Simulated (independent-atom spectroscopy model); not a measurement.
# Photoelectron survey of YbB₆

Material: YbB₆, density 5.55 g/cm³ (from a cell in the Crystallography Open Database). Simulated without chemical shifts from Dirac-Slater cross sections, dipole angular factors and TPP-2M paths; analyser transmission is flat. The TPP-2M gap parameter is set to 0, which shortens the paths if the solid is an insulator. Listed are full shells bound by more than 14 eV, with kinetic energy above 150 eV and area above 1 % of the strongest (a doublet is listed only if both partners pass the cuts on binding and kinetic energy, and then whole if its stronger partner passes 1 %); Auger lines and the 2s levels of N, O and F are left out, and shallow levels are bands in real solids.

Conditions: photon energy 1486.7 eV, 45° between source and analyser.

Peaks as binding energy (eV) (assignment, relative intensity): 24.1 (Yb 5p3/2, 7.6), 30.3 (Yb 5p1/2, 3.6), 52.0 (Yb 5s, 3.7), 182.4 (Yb 4d5/2, 100.0), 188.0 (B 1s, 32.0), 191.2 (Yb 4d3/2, 69.4), 339.7 (Yb 4p3/2, 50.1), 388.7 (Yb 4p1/2, 20.9), 480.5 (Yb 4s, 15.9).
